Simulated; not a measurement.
NiBr₂:
```yaml
crystal:
  lattice:
    - [1.80354, 1.04127, 12.21585]
    - [-1.80354, 1.04127, 12.21585]
    - [0.00000, -2.08255, 12.21585]
  atoms:
    - { symbol: Ni, position: [0.00000, 0.00000, 0.00000] }
    - { symbol: Br, position: [0.87094, 0.87094, 0.87094] }
    - { symbol: Br, position: [0.62906, 0.62906, 0.62906] }
    - { symbol: Ni, position: [0.50000, 0.50000, 0.50000] }
    - { symbol: Br, position: [0.37094, 0.37094, 0.37094] }
    - { symbol: Br, position: [0.12906, 0.12906, 0.12906] }
```

Relaxed with PBEsol. The run started spin-polarised and ended antiferromagnetic, with ferromagnetic Ni layers whose moments alternate from layer to layer.

Question: Which orbitals make up the states near the band edges in PBEsol in a plane-wave PAW code?

Answer: Top 1 eV of the valence band: Ni 3d 64 %, Br 4p 35 %. Bottom 1 eV of the conduction band: Ni 3d 63 %, Br 4p 35 %. Projections are on Löwdin-orthogonalised atomic valence shells; empty p or d shells of many metals are not among them.

Question: Tabulate the density of states.

Answer: States/eV per cell of 6 atoms, in 0.25 eV bins, energy from the valence-band maximum.

```tsv
E (eV)	total	Br 4p	Ni 3d	Ni 4s
-7.88	0.00	0.00	0.00	0.00
-7.63	0.00	0.00	0.00	0.00
-7.38	0.00	0.00	0.00	0.00
-7.13	0.00	0.00	0.00	0.00
-6.88	0.00	0.00	0.00	0.00
-6.63	0.00	0.00	0.00	0.00
-6.38	0.00	0.00	0.00	0.00
-6.13	0.00	0.00	0.00	0.00
-5.88	1.14	0.83	0.08	0.21
-5.63	2.87	2.10	0.17	0.52
-5.38	4.36	3.21	0.26	0.73
-5.13	4.75	3.53	0.29	0.65
-4.88	7.85	6.44	0.83	0.29
-4.63	6.34	5.29	0.72	0.12
-4.38	3.45	2.50	0.81	0.05
-4.13	7.33	3.87	3.31	0.06
-3.88	8.31	4.93	3.19	0.05
-3.63	4.58	3.05	1.38	0.05
-3.38	5.85	4.31	1.36	0.05
-3.13	10.57	7.45	2.88	0.05
-2.88	8.62	6.28	2.14	0.04
-2.63	6.73	4.99	1.59	0.02
-2.38	4.64	3.25	1.29	0.02
-2.13	5.89	3.01	2.74	0.03
-1.88	10.88	2.59	8.09	0.07
-1.63	8.43	2.14	6.17	0.05
-1.38	6.62	2.68	3.87	0.01
-1.13	7.58	0.97	6.40	0.07
-0.88	12.97	2.42	10.36	0.05
-0.63	11.30	3.82	7.33	0.02
-0.38	6.96	4.06	2.81	0.00
-0.13	2.00	1.30	0.68	0.00
0.12	0.01	0.00	0.00	0.00
0.37	0.00	0.00	0.00	0.00
0.62	3.19	0.96	2.13	0.00
0.87	6.68	2.22	4.29	0.00
1.12	6.13	2.35	3.68	0.00
1.37	0.00	0.00	0.00	0.00
1.62	0.00	0.00	0.00	0.00
1.87	0.00	0.00	0.00	0.00
2.12	0.00	0.00	0.00	0.00
2.37	0.00	0.00	0.00	0.00
2.62	0.00	0.00	0.00	0.00
2.87	0.00	0.00	0.00	0.00
3.12	0.00	0.00	0.00	0.00
3.37	0.00	0.00	0.00	0.00
3.62	0.00	0.00	0.00	0.00
3.87	0.21	0.04	0.00	0.11
4.12	0.73	0.13	0.00	0.37
4.37	0.95	0.17	0.01	0.46
4.62	1.47	0.27	0.01	0.70
4.87	2.16	0.41	0.01	1.04
5.12	3.13	0.62	0.02	1.50
5.37	3.44	0.65	0.02	1.53
```

Space group R-3m. The workflow started from a Materials Project entry (that database holds measured and hypothetical structures alike); the Crystallography Open Database files this formula in space group No. 166, but the cells were not matched. Its standing as an ambient phase is unchecked. The PBEsol relaxation kept the symmetry of its start, as lowered by the spin order; whether a distortion lowers the energy is not shown. The final state is antiferromagnetic, chosen from 4 collinear starts compared on coarse meshes (ties went to the first, and starts can fall back to one state), not a proven ground state. No Hubbard U is applied. A crystal of weakly bound layers computed without a dispersion correction: the cell and the soft elastic constants depend strongly on that. Spin–orbit coupling is left out wherever it is not named.

Potentials: the later of the program's two PAW sets.
